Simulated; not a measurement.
SnTe (rock salt)

```
SnTe
1.0
    0.00000     3.20463     3.20463
    3.20463     0.00000     3.20463
    3.20463     3.20463     0.00000
Te Sn
1 1
Direct
  0.00000   0.00000   0.00000
  0.50000   0.50000   0.50000
```

A phonon eigenvector at Γ is frozen into this cell: atom i moves by Q times the vector below, so Q is the largest atomic displacement, in Å. The cell is held. It is one choice among 3 degenerate patterns.

| atom | x | y | z |
|---|---|---|---|
| Te1 | 0.000 | 0.000 | 0.930 |
| Sn2 | 0.000 | 0.000 | -1.000 |

Calculation: PBE (plane waves to 420 eV, PAW, scalar-relativistic). k mesh 13×13×13 (Γ-centred), Fermi-Dirac smearing 0.05 eV. The energy includes the smearing's −TS. SnTe was relaxed with its symmetry unable to fall. Spin-orbit coupling is left out, though Te is heavy. The PAW data are the program's earlier set. The zero of ΔE is the undisplaced structure.

| Q (Å) | ΔE (meV/cell) |
|---|---|
| -0.1100 | withheld |
| -0.0917 | 1.4 |
| -0.0733 | -0.1 |
| -0.0550 | -0.5 |
| -0.0367 | -0.4 |
| -0.0183 | -0.1 |
| 0.0000 | 0.0 |
| 0.0183 | -0.1 |
| 0.0367 | -0.4 |
| 0.0550 | -0.5 |
| 0.0733 | -0.1 |
| 0.0917 | 1.4 |
| 0.1100 | withheld |

Fit an even polynomial form (powers 2, 4) to the given rows and predict ΔE at Q = -0.1100.

Least squares on the 11 given rows: ΔE = (-354.5)·Q² + (62030)·Q⁴, in meV/cell with Q in Å; root-mean-square residual 0.02 meV/cell. At -0.1100 the fit gives 4.8 meV/cell; the calculation gives 4.6 meV/cell, so the extrapolation is off by 0.2 (+4.3 %). The quadratic term alone would give -4.3 meV/cell: it is negative, as the undisplaced cell is unstable along this move.

(For displaced atoms, the force is minus the slope of the energy, and its curvature is a force constant, which sets phonon frequencies.)
